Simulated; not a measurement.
SiSn:
```
CELL_PARAMETERS angstrom
      3.44391     0.00000     0.00000
      0.00000     3.44391     0.00000
      0.00000     0.00000     3.44391
ATOMIC_POSITIONS crystal
  Sn 0.00000 0.00000 0.00000
  Si 0.50000 0.50000 0.50000
```

Relaxed with PBEsol. Special points in fractions of this cell's reciprocal vectors: Γ (0.000, 0.000, 0.000); X (0.000, 0.500, 0.000); M (0.500, 0.500, 0.000); R (0.500, 0.500, 0.500).

Question: List the band energies nearest the Fermi level at these points for PBEsol with spin–orbit coupling (plane waves, PAW).

Answer: In eV from the Fermi level; about four levels below and three above (degenerate sets whole), none deeper than 8.9 eV; … stands for higher levels left out; points with the same levels are listed once.

```
k                    below                above
-  -----------------------  -------------------
Γ  -0.30 -0.30 -0.30 -0.30  3.63 3.63 3.63 3.63
X                        –  2.38 2.38 2.42 2.42
M  -5.21 -5.21 -5.05 -5.05  3.31 3.31 5.76 5.76
R  -1.66 -1.66 -1.66 -1.66                    …
```

Space group Pm-3m (CsCl type). The cell is a constructed one: a structure type filled with these elements; neither database checked (COD, Materials Project) lists it. Its standing as an ambient phase is unchecked. The cell was relaxed with PBEsol under the symmetry of its start. At this level the phase is mechanically unstable.

Potentials: the earlier of the program's two PAW sets. The files were generated under PBE; for other functionals the program regenerates the frozen cores, and for LDA and PBEsol the local potential too.
